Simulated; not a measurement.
ZrTiO4:
Space group Pbcn (No. 60); a = 4.715 Å, b = 11.825 Å, c = 4.945 Å, α = 90.00°, β = 90.00°, γ = 90.00°

| atom | site | symmetry | x | y | z |
|---|---|---|---|---|---|
| Zr | 4c | .2. | 0.0000 | 0.1662 | 0.2500 |
| Ti | 4c | .2. | 0.0000 | 0.4276 | 0.2500 |
| O | 8d | 1 | 0.2699 | 0.0526 | 0.0717 |
| O | 8d | 1 | 0.2197 | 0.3125 | 0.0853 |

This is the r²SCAN-relaxed structure.

**Question.** All from r²SCAN in a plane-wave PAW code, unless another level is named. Give the Bader charges.

**Answer.** Zr +2.73, Ti +2.35, O -1.27 e.

The start of the workflow was typed in or built on a structure type; neither database checked (COD, Materials Project) lists it. Whether it is the stable phase at ambient conditions was not checked. Symmetry was held in the r²SCAN relaxation; its stability against distortions is not shown here. The workflow began spin-polarised and lost its moments.

Potentials: the later of the program's two PAW sets.
